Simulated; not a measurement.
**Formation energy of antiAuCu3-structured Th3Si**

The computed numbers are results of PBE, scalar-relativistic (no spin polarisation) in a plane-wave PAW code at 420 eV, Γ-centred 8×8×8 mesh, 0.05 eV Gaussian smearing. The datasets are the program's generated set soft_2.

The cell came from substitution into a structure type; no database entry of this phase was matched, which doesn't show that none exists.

It takes space group Pm-3m (No. 221, cubic). The conventional cell has a = 4.785 Å, b = 4.785 Å, c = 4.785 Å, α = 90.00°, β = 90.00°, γ = 90.00°. Th (site symmetry 4/mmm) is surrounded by 8 Th at 3.38 Å and 4 Si at 3.38 Å. Si (site symmetry m-3m) is surrounded by 12 Th at 3.38 Å. (Neighbours are counted to 15 % beyond the shortest distance.)

The elements were computed in their standard states with the same datasets, cutoff and functional (metals past bismuth relaxed, though not below 94.5 % of their measured volumes, the rest of the way estimated from pressure and bulk modulus). Absolute energies hang on the potentials; compare differences alone.

Energy of the relaxed cell (4 atoms, smearing extrapolated to zero): -40337.486 eV. Elements, in eV/atom: Th -13233.677, Si -635.810.

**Question.** What is the formation energy?

**Answer.** [-40337.486 − (3 × -13233.677 + 1 × -635.810)] / 4 = -0.16 eV/atom, or -16 kJ per mole of atoms.

The value is for 0 K, without zero-point energy. A negative value shows stability against the elements alone, not against other compounds or structures.

Scalar-relativistic only: spin–orbit splittings of the heavy atoms' levels are missing.

Run times: 8 of the runs behind this (PBE single point; inputs of 4 atoms) needed 8.3 to 55 s of wall time each (median 11 s), on 2 threads (processor not recorded). The program was a development build.
